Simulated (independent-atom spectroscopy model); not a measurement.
# X-ray reflectivity of TiO₂ / MoSe₂ / NbN / Ta / Si

Simulated: specular X-ray reflectivity by Parratt recursion with Névot-Croce roughness and Henke factors; no beam divergence or background; θ is the grazing angle of incidence, not 2θ. Photon energy 17479.3 eV; layers from the top.

```
layer  density (g/cm³)  thickness (nm)  roughness of its top (nm)
 TiO₂             3.83            8.86                       0.38
MoSe₂              6.3            3.23                       0.75
  NbN             7.27            15.7                       0.61
   Ta            16.48            2.08                       0.69
   Si             2.33       substrate                       0.18
```

(θ (°), log₁₀ R): (0.070, -0.01), (0.090, -0.01), (0.110, -0.02), (0.130, -0.03), (0.150, -0.08), (0.170, -0.38), (0.190, -0.72), (0.210, -0.93), (0.230, -0.76), (0.250, -1.41), (0.270, -1.19), (0.290, -1.17), (0.310, -1.64), (0.330, -1.50), (0.350, -1.49), (0.370, -1.84), (0.390, -1.79), (0.410, -1.79), (0.430, -2.12), (0.450, -2.05), (0.470, -1.95), (0.490, -2.28), (0.510, -2.54), (0.530, -2.27), (0.550, -2.37), (0.570, -2.71), (0.590, -2.63), (0.610, -2.68), (0.630, -3.02), (0.650, -2.89), (0.670, -2.80), (0.690, -3.16), (0.710, -3.41), (0.730, -3.11), (0.750, -3.25), (0.770, -3.62), (0.790, -3.42), (0.810, -3.45), (0.830, -3.86), (0.850, -3.69)

The reflectivity stays below one half from 0.17° on. Away from its ends the grid shows 11 minima deeper than 0.02 in log₁₀ R, and log₁₀ R is -3.7 at 0.85°. Above the critical angle this step would barely resolve the fastest fringes.
